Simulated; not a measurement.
A starting guess for BiB:

```yaml
crystal:
  lattice:
    - [0.00000, 2.59276, 2.59276]
    - [2.59276, 0.00000, 2.59276]
    - [2.59276, 2.59276, 0.00000]
  atoms:
    - { symbol: Bi, position: [0.00000, 0.00000, 0.00000] }
    - { symbol: B, position: [0.50000, 0.50000, 0.50000] }
```

### Question
What pressure does plane-wave PAW PBE find here?

### Answer
4.7 GPa.

### Question
Cell and atoms are relaxed under the start's symmetry. What changes?

### Answer
The volume grows by 5.2 % and the energy changes by -12 meV/atom; space group Fm-3m. Structure at the end of this first relaxation, on a coarse k-mesh:
```yaml
crystal:
  lattice:
    - [0.00000, 2.63683, 2.63683]
    - [2.63683, 0.00000, 2.63683]
    - [2.63683, 2.63683, 0.00000]
  atoms:
    - { symbol: Bi, position: [0.00000, 0.00000, 0.00000] }
    - { symbol: B, position: [0.50000, 0.50000, 0.50000] }
```

A made-up cell: these elements were put on the sites of a structure type; neither database checked (COD, Materials Project) lists it. Its standing as an ambient phase is unchecked. The PBE relaxation kept the symmetry of its start; whether a distortion lowers the energy is not shown. Scalar-relativistic: spin–orbit coupling is off unless named, which matters more the heavier the elements.

Potentials: the later of the program's two PAW sets.
